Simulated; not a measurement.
BaO (rock salt, Fm-3m), a = 5.544 Å, b = 5.544 Å, c = 5.544 Å, α = 90.00°, β = 90.00°, γ = 90.00°; the cell used has 2 atoms.

Relaxed with r²SCAN.

**Question.** Give the optical modes at the zone centre with their infrared and Raman activity from DFPT, DFT-r²SCAN with PAW potentials.

**Answer.** Transverse frequencies, without the LO–TO term; a row sums one degenerate level.

```
ω (cm⁻¹)  degeneracy  IR ((D/Å)²/amu)  Raman (Å⁴/amu)  activity  symmetry
--------  ----------  ---------------  --------------  --------  --------
104                3            35.49               0        IR       T1u
```

**Question.** How high does the top mode go among those that the LO–TO term moves?

**Answer.** 404 cm⁻¹ for q along x.

The r²SCAN relaxation kept the symmetry of its start; phonons on a q-mesh show no instability. Spin–orbit coupling is left out wherever it is not named.

Potentials: the later of the program's two PAW sets.
